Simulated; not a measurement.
The relaxed structure here is a generated cell of AlNi: the first start was made by placing the elements on the sites of a structure type, and the end was not matched to a known phase here, so it may be hypothetical. Known forms of AlNi include space group No. 221.

The end point of a relaxation of AlNi. Space group Pbcm (No. 57). The numbers are results of PBE (plane waves to 420 eV, PAW, scalar-relativistic), not measurements.

```xyz
8
Lattice="5.0587 0.0000 0.0000 0.0000 4.5712 0.0000 0.0000 0.0000 4.3541" Properties=species:S:1:pos:R:3 pbc="T T T"
Al     1.7133     2.5757     1.0885
Al     1.7133     4.2810     3.2656
Al     3.3453     0.2901     1.0885
Al     3.3453     1.9954     3.2656
Ni     4.3139     2.6075     1.0885
Ni     4.3139     4.2493     3.2656
Ni     0.7448     0.3219     1.0885
Ni     0.7448     1.9637     3.2656
```

```yaml
volume_per_atom: 12.59 Å³
band_gap: zero (metallic)
Density of states at the Fermi level: about 0.54 states/eV/atom (0.05 eV Fermi–Dirac broadening, 9×10×11 k-mesh)
magnetic_moment: zero (the starting moments vanished)
shortest_distances: Al–Ni 2.45 Å; Ni–Ni 2.72 Å; Al–Al 2.77 Å
k-mesh: 9×10×11
```

Band energies at high-symmetry points (eV from the Fermi level; labels of this space group; no spin-orbit coupling), from −5 eV up to 2.1 eV:

| point | energies |
|---|---|
| Γ | -4.85 -4.85 -4.62 -3.97 -3.70 -3.04 -2.63 -2.53 -2.44 -2.42 -2.15 -1.89 -1.83 -1.75 -1.69 -1.55 -1.47 -1.46 -1.41 -1.40 -0.94 -0.66 -0.64 -0.63 0.16 |
| X | -4.30 -4.22 -4.11 -4.06 -3.66 -3.02 -2.73 -2.65 -2.64 -2.32 -1.85 -1.85 -1.82 -1.79 -1.78 -1.63 -1.53 -1.43 -1.26 -0.88 -0.64 -0.40 -0.30 -0.13 0.40 0.62 1.76 |
| S | -3.42 -3.42 -3.35 -3.35 -2.91 -2.91 -2.32 -2.32 -2.03 -2.03 -1.88 -1.88 -1.76 -1.76 -1.36 -1.36 -1.32 -1.32 -1.05 -1.05 0.79 0.79 1.30 1.30 |
| Y | -4.43 -4.43 -3.65 -3.65 -3.13 -3.13 -3.12 -3.12 -2.63 -2.63 -2.18 -2.18 -1.92 -1.92 -1.54 -1.54 -1.43 -1.43 -1.36 -1.36 -1.35 -1.35 0.00 0.00 0.53 0.53 1.68 1.68 |
| Z | -4.57 -4.57 -3.61 -3.61 -3.24 -3.24 -2.88 -2.88 -2.39 -2.39 -2.37 -2.37 -2.07 -2.07 -1.48 -1.48 -1.48 -1.48 -1.28 -1.28 -1.15 -1.15 -0.25 -0.25 -0.22 -0.22 1.55 1.55 |
| U | -3.43 -3.43 -3.38 -3.38 -2.63 -2.63 -2.55 -2.55 -2.36 -2.36 -1.82 -1.82 -1.61 -1.61 -1.57 -1.57 -1.43 -1.43 -0.85 -0.85 0.66 0.66 0.74 0.74 1.22 1.22 |
| R | -4.93 -4.93 -4.93 -4.93 -2.41 -2.41 -2.41 -2.41 -2.31 -2.31 -2.31 -2.31 -1.50 -1.50 -1.50 -1.50 -1.20 -1.20 -1.20 -1.20 -0.60 -0.60 -0.60 -0.60 |
| T | -3.59 -3.59 -3.59 -3.59 -2.49 -2.49 -2.49 -2.49 -1.93 -1.93 -1.93 -1.93 -1.60 -1.60 -1.60 -1.60 -1.07 -1.07 -1.07 -1.07 -0.66 -0.66 -0.66 -0.66 |

No spin polarisation in the result: the starting moments vanished. A magnetic state may lie lower.

The run could not lose the symmetry of its start, so the end can be a saddle point.
